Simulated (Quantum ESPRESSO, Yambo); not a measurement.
A free-standing WS2 bilayer (symmetry P-3m1, slab cell 28.2 Å high). Two neighbouring layers were cut from Materials Project entry mp-224 and relaxed with PBE+D3(BJ) in a cell 28.2 Å high, with the Coulomb interaction truncated along z. Chain: PBE (Quantum ESPRESSO, PseudoDojo norm-conserving, 74 Ry, scalar-relativistic); G0W0 in Yambo (6×6×1 Γ-centred k mesh, bands 3 to 171 and a 6 Ry block in the screening, 171 bands in G with the Bruneval-Gonze terminator, plasmon pole fitted at 27.2 eV, slab-truncated Coulomb interaction, stochastic integration of W near q = 0); BSE (12×12×1 mesh, 8 valence and 9 conduction bands, static screening with 72 bands and a 3 Ry block, scissor 0.62 eV, Tamm-Dancoff, stochastic integration of W near q = 0).

| Item | Result |
|---|---|
| PBE gap (dense path) | 1.35 eV |
| PBE gap Γ → (0.167, 0.167) on the GW mesh | 1.35 eV |
| PBE smallest direct gap on the GW mesh, at K | 1.88 eV |
| G0W0 direct gap at that point | 2.50 eV |
| G0W0 correction to the gap Γ → (0.167, 0.167) | 0.48 eV |
| lowest exciton | no binding energy given (see below) |
| RPA in-plane polarisability along x | 12.5 Å (18×18×1 mesh, PBE bands) |

Rough cost of the Yambo steps against G0W0 for 8 states: BSE within a factor of two, one RPA spectrum about 1/10.

Convergence of the G0W0 settings was not tested. The BSE states are vertical excitations (zero momentum); the indirect quasiparticle gap, about 1.83 eV, is smaller than the direct one (2.50 eV on the GW mesh). Convergence of the RPA response with its 18×18×1 mesh was not tested. The lowest state covers only about 2 of the 144 k points, and no second mesh confirms it, so this run can't vouch for its energy or binding.

Spin-orbit coupling is left out, which matters for elements this heavy: edges can move by tenths of an eV.
